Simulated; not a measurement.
## Stress against strain in TaCuN2

```
CELL_PARAMETERS angstrom
1.56800 0.90529 5.81267
-1.56800 0.90529 5.81267
0.00000 -1.81057 5.81267
ATOMIC_POSITIONS crystal
Ta 0.50000 0.50000 0.50000
Cu 0.00000 0.00000 0.00000
N 0.11900 0.11900 0.11900
N 0.88100 0.88100 0.88100
```

Atom numbers follow the list: Ta1, Cu2, N3, N4.

The geometry is COD entry 4030363, unchecked; take it as a test cell.

Spin–orbit coupling is left out, though it moves levels of the heavy atoms by tenths of an eV or more.

Computed with DFT, PBEsol, all-electron LAPW, scalar-relativistic.

The runs use a Γ-centred 12×12×12 k mesh, Fermi–Dirac smearing of 0.05 eV, basis error target 1 meV/atom, no spin polarisation.

The strain is applied along the Cartesian axes of the cell as listed (the other components stay zero). Fractional coordinates are held (clamped ions).

σ is the change of stress from the unstrained cell, whose pressure is 17.30 GPa (positive in compression); in σ tension is positive, so slopes are stress–strain coefficients at that pressure.

Only quantities that a quadratic follows smoothly over the whole series are listed; rougher ones are left out.

```tsv
εxx = εyy	σzz (GPa)	σxx (GPa)
-0.0200	-7.44	-16.56
0.0000	0.00	0.00
0.0100	3.20	7.20
0.0200	6.11	13.75
```

**Question.** Fit the series and read off the stiffness at zero strain.

**Answer.** Least-squares fits y = p0 + p1 x + p2 x² to the rows give σzz (GPa): p1 = 339, p2 = -1600; σxx (GPa): p1 = 758, p2 = -3500. So C13 + C23 = 339 GPa and C11 + C12 = 758 GPa, for these axes.

**Question.** One run, at εxx = εyy = -0.0100, is withheld. Predict its row.

**Answer.** The fits give -3.56, -7.94; the run gave -3.54, -7.90.

Timing: 5 timed runs behind this (inputs of 4 atoms) took 2 to 4.8 min of wall time each (median 2.1 min), on one thread of Arm Neoverse V2 or Intel Xeon 6975P-C (Granite Rapids). Launch command: `dft run input.yaml --threads 1 --pin off --max-ram 4096MiB --backend cpu --events-out ev --progress --plain --runs-dir out`. The hosts were shared, so the times are rough. The program was a development build.
